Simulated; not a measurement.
Input:

Input:
```yaml
crystal:
  lattice:
    - [-2.9159, 2.9159, 1.59095]
    - [2.9159, -2.9159, 1.59095]
    - [2.9159, 2.9159, -1.59095]
  atoms:
    - { symbol: Sn, position: [0.75, 0.25, 0.5] }
    - { symbol: Sn, position: [0.0, 0.0, 0.0] }
kpoints:
  mp_grid: { grid: [12, 12, 12] }
basis: { xc_grid: 2 }
hamiltonian:
  xc: pbe
  dispersion: d3bj
  pseudopotentials: { kind: paw }
scf:
  occupations: { method: gaussian, width: 0.1 }
relax:
  f_tol: 0.02
  max_steps: 150
  cell: {}
output: { eigenvalues: true }
```

Output (shortened):

```
Pseudopotential: Sn, paw, valence charge 14
Functional definition: PBE
Crystal: 2 atoms, lattice volume = 54.108 Å³
Basis set: ecut = 420 eV, 1061 PW (Γ), exchange–correlation on 60×60×60 points (8 copies of the dense FFT grid, shifted against one another)
Bands: 18, of which v1, the nominal top of the filled ones, is band 14 counted from 1 (13 counted from 0)
Symmetry: 16 space group operations
Space group: I41/amd (ITA 141), of the structure as read, at distance tolerance 3.8e-5 Å
k-points: 163 of 1728
SCF iter   1: F=—  HF=-12049.108417 eV  |F-HF|=—  |Δ(HF+E_count)|=         —  Δρ=1.07e-3  dr2=3.43e-4  ethr=1.77e-3  ⟨swp⟩=5.6  Hψ=14573  notcnv=0
preconditioner: auto → Kerker (q_TF=auto, 2.445 Å⁻¹)
SCF iter   2: F=—  HF=-12049.107409 eV  |F-HF|=—  |Δ(HF+E_count)|=   1.01e-3  Δρ=6.56e-4  dr2=1.81e-4  ethr=1.22e-6  ⟨swp⟩=2.0  Hψ=6483  notcnv=0
SCF iter   3: F=—  HF=-12049.107399 eV  |F-HF|=—  |Δ(HF+E_count)|=   9.86e-6  Δρ=3.67e-4  dr2=5.71e-5  ethr=6.47e-7  ⟨swp⟩=2.7  Hψ=5258  notcnv=0
SCF iter   4: F=—  HF=-12049.107430 eV  |F-HF|=—  |Δ(HF+E_count)|=   3.03e-5  Δρ=1.53e-4  dr2=7.18e-6  ethr=2.04e-7  ⟨swp⟩=2.0  Hψ=5199  notcnv=0
SCF iter   5: F=—  HF=-12049.107424 eV  |F-HF|=—  |Δ(HF+E_count)|=   5.74e-6  Δρ=5.45e-5  dr2=9.23e-7  ethr=2.56e-8  ⟨swp⟩=2.0  Hψ=4564  notcnv=0
SCF iter   6: F=-12049.107423 eV  HF=-12049.107423 eV  |F-HF|=4.05e-9  |Δ(HF+E_count)|=   6.22e-7  Δρ=4.72e-6  dr2=7.21e-9  ethr=3.57e-10  ⟨swp⟩=3.8  Hψ=13760  notcnv=0
SCF 1 converged in 6 iterations: F = -12049.107423 eV  dr2 = 7.21e-9
relax step   1: F+E_penalty+E_count = -12049.10742344 eV  Δ(F+E_penalty+E_count) = +0.000e0 eV  max|allowed force component| = 3.469e-18 eV/Å  Δτ_max = 0.0000 Å  P = +0.278 GPa  Ω = 54.108 Å³  (6 SCF iters, dr2 threshold 1.00e-7 eV, accepted)
Crystal: 2 atoms, lattice volume = 54.506 Å³
Basis set: ecut = 420 eV, 1109 PW (Γ), exchange–correlation on 60×60×60 points (8 copies of the dense FFT grid, shifted against one another)
iter 1 solved again at ethr=1.34e-7 eV; its pass at ethr=3.10e-3 eV (dr2=3.75e-5 eV) is discarded
SCF iter   1: F=—  HF=-12049.107731 eV  |F-HF|=—  |Δ(HF+E_count)|=         —  Δρ=2.24e-4  dr2=2.54e-5  ethr=1.34e-7  ⟨swp⟩=3.0  Hψ=19347  notcnv=0
preconditioner: auto → Kerker (q_TF=auto, 2.442 Å⁻¹)
SCF iter   2: F=—  HF=-12049.107729 eV  |F-HF|=—  |Δ(HF+E_count)|=   1.54e-6  Δρ=1.50e-4  dr2=1.14e-5  ethr=9.06e-8  ⟨swp⟩=1.0  Hψ=2934  notcnv=0
SCF iter   3: F=—  HF=-12049.107729 eV  |F-HF|=—  |Δ(HF+E_count)|=   1.06e-7  Δρ=2.06e-5  dr2=2.31e-7  ethr=4.06e-8  ⟨swp⟩=1.9  Hψ=3227  notcnv=0
SCF iter   4: F=-12049.107729 eV  HF=-12049.107729 eV  |F-HF|=1.58e-9  |Δ(HF+E_count)|=   1.83e-8  Δρ=7.25e-6  dr2=3.16e-8  ethr=7.14e-10  ⟨swp⟩=5.5  Hψ=12048  notcnv=0
SCF 2 converged in 4 iterations: F = -12049.107729 eV  dr2 = 3.16e-8
relax step   2: F+E_penalty+E_count = -12049.10772919 eV  Δ(F+E_penalty+E_count) = -3.057e-4 eV  max|allowed force component| = 6.939e-18 eV/Å  Δτ_max = 0.0000 Å  P = -0.137 GPa  Ω = 54.506 Å³  energy of the carried Pulay correction = -8.289e-5 eV  (4 SCF …
Crystal: 2 atoms, lattice volume = 54.384 Å³
iter 1 solved again at ethr=4.85e-9 eV; its pass at ethr=3.10e-3 eV (dr2=1.36e-6 eV) is discarded
SCF iter   1: F=—  HF=-12049.107816 eV  |F-HF|=—  |Δ(HF+E_count)|=         —  Δρ=5.16e-5  dr2=9.16e-7  ethr=4.85e-9  ⟨swp⟩=3.7  Hψ=19148  notcnv=0
preconditioner: auto → Kerker (q_TF=auto, 2.443 Å⁻¹)
SCF iter   2: F=—  HF=-12049.107815 eV  |F-HF|=—  |Δ(HF+E_count)|=   1.23e-6  Δρ=3.42e-5  dr2=3.88e-7  ethr=3.27e-9  ⟨swp⟩=1.0  Hψ=2934  notcnv=0
SCF iter   3: F=-12049.107815 eV  HF=-12049.107815 eV  |F-HF|=2.20e-9  |Δ(HF+E_count)|=   9.72e-8  Δρ=5.38e-6  dr2=1.52e-8  ethr=2.36e-10  ⟨swp⟩=4.6  Hψ=12551  notcnv=0
SCF 3 converged in 3 iterations: F = -12049.107815 eV  dr2 = 1.52e-8
relax step   3: F+E_penalty+E_count = -12049.10781477 eV  Δ(F+E_penalty+E_count) = -8.558e-5 eV  max|allowed force component| = 6.939e-18 eV/Å  Δτ_max = 0.0000 Å  P = -0.018 GPa  Ω = 54.384 Å³  energy of the carried Pulay correction = -5.762e-5 eV  (3 SCF …
Crystal: 2 atoms, lattice volume = 54.384 Å³
iter 1 solved again at ethr=4.04e-7 eV; its pass at ethr=3.10e-3 eV (dr2=1.13e-4 eV) is discarded
SCF iter   1: F=—  HF=-12049.107874 eV  |F-HF|=—  |Δ(HF+E_count)|=         —  Δρ=8.96e-6  dr2=2.23e-8  ethr=4.04e-7  ⟨swp⟩=2.5  Hψ=21318  notcnv=0
preconditioner: auto → Kerker (q_TF=auto, 2.443 Å⁻¹)
SCF iter   2: F=—  HF=-12049.107873 eV  |F-HF|=—  |Δ(HF+E_count)|=   8.85e-7  Δρ=4.54e-6  dr2=7.21e-9  ethr=7.96e-11  ⟨swp⟩=3.3  Hψ=6480  notcnv=0
SCF iter   3: F=—  HF=-12049.107873 eV  |F-HF|=—  |Δ(HF+E_count)|=   4.50e-9  Δρ=2.03e-6  dr2=2.11e-9  ethr=2.58e-11  ⟨swp⟩=1.2  Hψ=3117  notcnv=0
SCF iter   4: F=—  HF=-12049.107873 eV  |F-HF|=—  |Δ(HF+E_count)|=  9.71e-10  Δρ=4.09e-7  dr2=5.27e-11  ethr=7.52e-12  ⟨swp⟩=2.0  Hψ=3589  notcnv=0
SCF iter   5: F=-12049.107873 eV  HF=-12049.107873 eV  |F-HF|=9.09e-12  |Δ(HF+E_count)|=  3.82e-11  Δρ=7.88e-8  dr2=4.58e-12  ethr=1.00e-12  ⟨swp⟩=5.9  Hψ=11876  notcnv=0
SCF 4 converged in 5 iterations: F = -12049.107873 eV  dr2 = 4.58e-12
relax step   4: F+E_penalty+E_count = -12049.10787273 eV  Δ(F+E_penalty+E_count) = -5.797e-5 eV  max|allowed force component| = 1.041e-17 eV/Å  Δτ_max = 0.0000 Å  P = -0.018 GPa  Ω = 54.384 Å³  stress off target by 4.41e-2 GPa  SCF on the basis re-selected at …
basis re-selected at this cell: Δ(F+E_penalty+E_count) = -5.797e-5 eV, ΔP =  0.000 GPa vs the last step
the relaxation is at rest under the 16 symmetry operations that the run kept from its start: a minimum is not shown …
SCF converged after 5 iterations
Stability not checked: this state was not tested for a lower state beside it, because too few of the mixer's solves of this state at the end of the SCF gave a …
Free energy (F): -12049.107873 eV
Harris-Foulkes:  -12049.107873 eV  (|F-HF|=9.09e-12)
Internal energy: -12049.102896 eV  (E = F + TS)
E sigma→0 (E₀):  -12049.105384 eV
Entropy (-TS):   -0.004977 eV (-2.488 meV/atom)
Fermi energy:    10.711265 eV
--- Per-component energies (eV) ---
  E_band       = -164.802809
  E_kinetic    = 373.481247
  E_local      = -1702.409016  (includes V_loc(G=0)·N_el)
  E_nonlocal   = -64.712690
  E_hartree    = 1065.754427
  E_xc         = -765.325941
  E_vxc        = -192.375412  (∫ρ·V_xc dr)
  E_paw        = -8272.473838  (= ΣΔE_a)
  E_vpaw       = -710.295712  (= ΣTr[D̂ρ^β])
  E_aug_tail   = -0.000001  (compensation charges beyond the density's cutoff)
  E_ewald      = -2682.639190
  E_disp       = -0.777893  (pairwise vdW)
  E_smearing   = -0.004977  (= −TS)
  E_closure    = 0.000000  (closes the sum)
  Σ components = -12049.107873   (vs F -12049.107873, Δ=0.00e0)
  [band-id]    e_kinetic+e_local+e_nonlocal+2·e_hartree+e_vxc+e_vpaw+e_augmentation_tail = -164.802731   (vs E_band -164.802809, Δ=7.76e-5)
--- Forces (eV/Å), atoms counted from 1 ---
  atom   1  Sn     0.00000000     0.00000000     0.00000000
  atom   2  Sn     0.00000000     0.00000000     0.00000000
  max |Σ_I F_I| component: 4.86e-17 eV/Å
--- Stress (GPa, compression-positive) ---
       -0.004754       0.000000       0.000000
        0.000000      -0.004754       0.000000
        0.000000       0.000000      -0.044113
  P = ⅓ Tr σ = -0.0179 GPa (-0.179 kbar)
--- Band table (eV; the first three rows and the last of 163) ---
  k-point 0: bands = ["-10.9444", "-10.8634", "-10.8198", "-10.8091", "-10.6580", "-10.6580", "-10.6475", "-10.6475", "-10.5629", "-10.4539", "-0.4059", "7.0454", "8.7287", "8.7287", "13.6779", "16.9081", "16.9081", "17.5914"]
  k-point 1: bands = ["-10.9387", "-10.8644", "-10.8151", "-10.8126", "-10.6607", "-10.6548", "-10.6460", "-10.6454", "-10.5663", "-10.4598", "-0.3436", "6.5061", "8.8030", "9.1479", "13.9692", "16.3076", "16.5481", "17.6047"]
  k-point 2: bands = ["-10.9218", "-10.8668", "-10.8222", "-10.8010", "-10.6692", "-10.6469", "-10.6422", "-10.6392", "-10.5761", "-10.4764", "-0.1565", "5.5248", "9.0248", "9.8024", "14.8089", "15.2732", "15.7354", "17.3867"]
  k-point 162: bands = ["-10.8756", "-10.8756", "-10.6814", "-10.6814", "-10.6713", "-10.6713", "-10.6551", "-10.6551", "-10.6431", "-10.6431", "3.1562", "3.1562", "5.9134", "5.9134", "15.8012", "15.8012", "20.0505", "20.0505"]
--- Relaxed structure (3 steps of the walk, 3 accepted, 1 SCFs on fresh bases) ---
  F+E_penalty+E_count = -12049.10787273 eV   max|allowed force component| = 1.041e-17 eV/Å   (the final SCF, on the basis selected at the relaxed cell)
  cell:  # Å, volume = 54.3838 Å³
    - [-2.925264319066174, 2.925264319066174, 1.5888355426878689]
    - [2.925264319066174, -2.925264319066174, 1.5888355426878689]
    - [2.925264319066174, 2.925264319066174, -1.5888355426878689]
  atoms:
    - { symbol: Sn, position: [0.7499999999999999, 0.25, 0.49999999999999994] }
    - { symbol: Sn, position: [0.0, 0.0, 0.0] }
```

Cost: around 30 core-seconds (rough) on shared cores.

Space group I4_1/amd (β-Sn type). Symmetry was held in the PBE+D3(BJ) relaxation. The pairwise dispersion correction was not fitted to metals. Spin–orbit coupling is left out wherever it is not named.

Potentials: the later of the program's two PAW sets.

The program is a plane-wave DFT code.
